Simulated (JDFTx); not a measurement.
Co(110) slab cut from bulk Co (space group Fm-3m, indices of the conventional cell, lattice of the Materials Project entry mp-102, not re-optimised): 5 atoms in 5 planes, a (1×1) cell of 8.73 Å² (|a| = 3.513, |b| = 2.484 Å), 4.7 Å between the outermost planes, cell height 24.0 Å, 8×10×1 k mesh, Fermi smearing 0.004 Ha, spin-polarised from a ferromagnetic start. This isn't the element's usual form at ambient conditions.

Adsorbate: N on both faces at 1.00 monolayer, started bridge and relaxed in vacuum, keeping the symmetry of the start.

Level of theory: PBE-D3(BJ), GBRV ultrasoft potentials, plane waves to 20/100 Ha; code: JDFTx (a modified build). The adsorption energy per N is [E(slab + 2 N) − E(slab)]/2 − (½ E(N2)), with the gas molecules relaxed at the same level and slab energies taken as (E + F)/2, the usual estimate of zero smearing. No zero-point energy or vibrational entropy is included. Both faces are alike, and the cell allows no reconstruction beyond its size.

Question: Predict the adsorption energy and the geometry, and the change of the work function.

Answer: 0.40 eV. N sits 0.31 Å above the highest substrate atom, bound to 1 Co at 1.73 Å. The work function goes from 4.44 to 5.18 eV. In linear PCM (GLSSA13), water, 1 M NaCl, at zero charge, the adsorption energy is 0.39 eV and the potential of zero charge moves from -0.31 to 0.41 V vs SHE (4.44 V convention).
